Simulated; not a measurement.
WB:
```
WB
1.0
    3.01536     0.00000     0.00000
   -1.50768     2.61138     0.00000
    0.00000     0.00000    32.00000
B W
2 2
Direct
  0.33333   0.66667   0.50000
  0.66667   0.33333   0.50000
  0.00000   0.00000   0.54528
  0.00000   0.00000   0.45472
```
Free-standing layer in the xy plane with vacuum along z and no interaction between images.

Relaxed with r²SCAN+D4. Special points in fractions of this cell's reciprocal vectors: Γ (0.000, 0.000, 0.000); M (0.500, 0.000, 0.000); K (0.333, 0.333, 0.000).

Question: List the band energies nearest the Fermi level at these points for DFT-r²SCAN+D4 with PAW potentials.

Answer: In eV from the Fermi level; about four levels below and three above (degenerate sets whole), none deeper than 8.9 eV; points with the same levels are listed once.

```
k                    below                above
-  -----------------------  -------------------
Γ  -1.46 -1.32 -1.32 -0.93       1.37 1.51 1.51
M  -5.33 -4.80 -0.75 -0.60       0.58 1.31 1.75
K  -2.33 -2.33 -1.44 -1.44  0.42 1.93 3.75 3.75
```

Space group P6/mmm (hexagonal MBene M2B2-type). The layer was typed in or built on a layer type; whether it exists free-standing was not checked. Symmetry was held in the r²SCAN+D4 relaxation; its stability against distortions is not shown here. The run is not spin-polarised. Scalar-relativistic: spin–orbit coupling is off unless named, which matters more the heavier the elements.

Potentials: the later of the program's two PAW sets.
